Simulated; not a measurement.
PtW:
```cif
data_PtW
_chemical_formula_sum 'Pt1 W1'
_space_group_name_H-M_alt 'P 1'
_space_group_IT_number 1
_cell_length_a 2.71382
_cell_length_b 2.71382
_cell_length_c 4.09992
_cell_angle_alpha 90.000
_cell_angle_beta 90.000
_cell_angle_gamma 90.000
loop_
_space_group_symop_operation_xyz
  'x, y, z'
loop_
_atom_site_label
_atom_site_type_symbol
_atom_site_fract_x
_atom_site_fract_y
_atom_site_fract_z
_atom_site_occupancy
Pt1 Pt 0.00000 0.00000 0.00000 1
W1 W 0.50000 0.50000 0.50000 1
```

Relaxed with PBEsol.

**Question.** Decompose the optical modes at the zone centre into irreducible representations, and say which are infrared and Raman allowed.

**Answer.** Point group 4/mmm: Γ_opt = A2u + Eu. Infrared: A2u, Eu. Raman: none.

**Question.** Assign frequencies (DFPT, plane-wave PAW PBEsol).

**Answer.** Eu 111, A2u 165 cm⁻¹.

Space group P4/mmm (L1₀ or tetragonal B2). The start of the workflow was typed in or built on a structure type; neither database checked (COD, Materials Project) lists it. Whether it is the stable phase at ambient conditions was not checked. The cell was relaxed with PBEsol under the symmetry of its start; of distortions, only those at the zone centre were tested. No spin polarisation was allowed. As this level gives no gap, phonon frequencies hold no LO–TO term and depend on the k-mesh and smearing (Fermi–Dirac, 0.1 eV here). Scalar-relativistic: spin–orbit coupling is off unless named, which matters more the heavier the elements.

Potentials: the earlier of the program's two PAW sets. The files were generated under PBE; for other functionals the program regenerates the frozen cores, and for LDA and PBEsol the local potential too.
